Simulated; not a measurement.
Si:
```
Si
1.0
   -3.30153     3.30153     3.30153
    3.30153    -3.30153     3.30153
    3.30153     3.30153    -3.30153
Si
8
Direct
  0.20430   0.20430   0.20430
  0.50000   0.00000   0.29570
  0.29570   0.50000   0.00000
  0.00000   0.29570   0.50000
  0.79570   0.79570   0.79570
  0.50000   0.00000   0.70430
  0.70430   0.50000   0.00000
  0.00000   0.70430   0.50000
```

This is the PBEsol-relaxed structure.

Task: All from PBEsol (plane waves, PAW), unless another level is named. Predict the electronic character.

Result: metallic (no gap).

Task: Predict the density of states at the Fermi level.

Result: 0.09 states/eV per atom (mean over ±0.08 eV).

Space group Ia-3. The workflow started from an entry of the Crystallography Open Database (COD), which files this formula under 3 space groups. It is not the phase usual at ambient conditions (space group No. 227). The cell was relaxed with PBEsol under the symmetry of its start; its stability against distortions is not shown here.

Potentials: the earlier of the program's two PAW sets. The files were generated under PBE; for other functionals the program regenerates the frozen cores, and for LDA and PBEsol the local potential too.
